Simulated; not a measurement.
Values for one crystal, relaxed and computed with PBEsol in a plane-wave PAW code; other levels are named.

| Item | Result |
|---|---|
| Volume per atom | 13.55 Å³ |
| Band gap | 1.08 eV (indirect) |
| Hole effective mass, band 3 of 3 at the edge | 0.22 along [100], 0.12 along [110], 0.10 along [111] (mₑ) |
| Electronic dielectric constant ε∞ (DFPT) | 9.87 |
| Bulk modulus (Birch–Murnaghan fit) | 140 GPa |
| Hole effective mass, band 1 of 3 at the edge | 0.23 along [100], 1.9 along [110], 0.55 along [111] (mₑ) |
| Gap with spin–orbit coupling | 1.01 eV |

Question: Which of these materials gives this?
(A) BAs, zinc blende
(B) B4C, Cm (Pearson symbol mS30)
(C) CaO, zinc blende
(D) ZnS, zinc blende

Answer: A, BAs, zinc blende

Space group F-43m (zinc blende). The PBEsol relaxation kept the symmetry of its start. Scalar-relativistic: spin–orbit coupling is off unless named, which matters more the heavier the elements.

Potentials: the earlier of the program's two PAW sets. The files were generated under PBE; for other functionals the program regenerates the frozen cores, and for LDA and PBEsol the local potential too.
